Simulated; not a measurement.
SnF$_{4}$:
Space group I4/mmm (No. 139); a = b = 4.1607 Å, c = 8.7788 Å, α = β = γ = 90.00°

| atom | site | symmetry | x | y | z |
|---|---|---|---|---|---|
| Sn | 2a | 4/mmm | 0.0000 | 0.0000 | 0.0000 |
| F | 4e | 4mm | 0.0000 | 0.0000 | 0.2163 |
| F | 4c | mmm. | 0.0000 | 0.5000 | 0.0000 |
(The calculation used a cell of 5 atoms; values per cell refer to that cell.)

Relaxed at zero pressure with DFT-PBE with PAW potentials.

Question: The volume is lowered by 3 % and shape and atoms relax at that volume. What pressure results, and how do the axes share the change?

Answer: 0.4 GPa; a -0.2 %, b -0.2 %, c -2.7 %; the energy rises by less than 1 meV/atom.

Question: The gap sampled on the k-mesh is 3.26 eV before. And after?

Answer: 3.24 eV.

Question: Give the new structure.

Answer: 
Space group I4/mmm (No. 139); a = b = 4.153 Å, c = 8.546 Å, α = β = γ = 90.00°

| atom | site | symmetry | x | y | z |
|---|---|---|---|---|---|
| Sn | 2a | 4/mmm | 0.0000 | 0.0000 | 0.0000 |
| F | 4e | 4mm | 0.0000 | 0.0000 | 0.2223 |
| F | 4c | mmm. | 0.0000 | 0.5000 | 0.0000 |

The phase is kept; no other phase was compared at this pressure.

The workflow started from an entry of the Crystallography Open Database (COD). Whether it is the stable phase at ambient conditions was not checked. The PBE relaxation kept the symmetry of its start; its stability against distortions is not shown here. The volume lies over 15 % above that of the usual cell of this phase: another minimum, or an error of the functional. A crystal of weakly bound layers computed without a dispersion correction: the cell and the soft elastic constants depend strongly on that. Spin–orbit coupling is left out wherever it is not named.

Potentials: the later of the program's two PAW sets.
